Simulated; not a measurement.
NbAl3:
```
NbAl3
1.0
   -1.92596     1.92596     4.31755
    1.92596    -1.92596     4.31755
    1.92596     1.92596    -4.31755
Al Nb
3 1
Direct
  0.50000   0.50000   0.00000
  0.75000   0.25000   0.50000
  0.25000   0.75000   0.50000
  0.00000   0.00000   0.00000
```

Relaxed with PBE. Special points in fractions of this cell's reciprocal vectors: Γ (0.000, 0.000, 0.000); X (0.000, 0.000, 0.500); P (0.250, 0.250, 0.250); N (0.000, 0.500, 0.000); M (0.500, 0.500, -0.500); S (0.300, 0.700, -0.300); S0 (-0.300, 0.300, 0.300); R (-0.099, 0.099, 0.500); G (0.500, 0.500, -0.099).

Task: List the band energies nearest the Fermi level at these points for plane-wave PAW PBE.

Result: In eV from the Fermi level; about four levels below and three above (degenerate sets whole), none deeper than 8.9 eV; points with the same levels are listed once.

| k | below | above |
|---|---|---|
| Γ | -2.78 -2.60 -2.04 -2.04 | 0.08 1.62 1.62 |
| X | -3.93 -2.80 -2.63 -2.00 | 1.58 1.75 2.64 |
| P | -4.59 -2.34 -2.34 -1.49 | 0.57 1.59 1.75 |
| N | -3.03 -2.08 -1.21 -0.31 | 1.55 1.83 2.79 |
| M | -1.07 -1.07 -0.96 -0.07 -0.07 | 0.23 3.05 5.23 |
| S | -2.01 -1.63 -1.27 -0.21 | 1.19 1.99 2.63 |
| R | -3.71 -2.70 -2.06 -1.87 | 1.30 1.77 2.09 |

Space group I4/mmm. The first step of the workflow began from a Materials Project structure, measured or hypothetical; the Crystallography Open Database copy checked does not list it. With Al and Nb taken as one species the cell has the higher symmetry I4/mmm, so it may be an ordered model of a mixed-site phase. Whether it is the stable phase at ambient conditions was not checked. Symmetry was held in the PBE relaxation; of distortions, only those at the zone centre were tested. The run is not spin-polarised. Spin–orbit coupling is left out wherever it is not named.

Potentials: the later of the program's two PAW sets.
